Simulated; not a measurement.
Given:

AlNi:
```xyz
2
Lattice="2.8622 0.0000 0.0000 0.0000 2.8622 0.0000 0.0000 0.0000 2.8622" Properties=species:S:1:pos:R:3 pbc="T T T"
Ni     0.0000     0.0000     0.0000
Al     1.4311     1.4311     1.4311
```

This is the PBEsol-relaxed structure.

Q: All from the unnamed program at the PBEsol level (PAW), unless another level is named. Predict the Young's modulus.

A: 206 GPa.

Q: Give the highest zone-centre frequency.

A: 302 cm⁻¹.

Q: Next, the elastic constants (relaxed ions, GPa)?

A: C11 = 224, C12 = 147, C44 = 128.

Space group Pm-3m (CsCl type). The PBEsol relaxation kept the symmetry of its start; of distortions, only those at the zone centre were tested. The workflow began spin-polarised and lost its moments. As this level gives no gap, shear constants depend on the k-mesh and smearing (Fermi–Dirac, 0.1 eV here). As this level gives no gap, phonon frequencies hold no LO–TO term and depend on the k-mesh and smearing (Fermi–Dirac, 0.1 eV here).

Potentials: the earlier of the program's two PAW sets. The files were generated under PBE; for other functionals the program regenerates the frozen cores, and for LDA and PBEsol the local potential too.
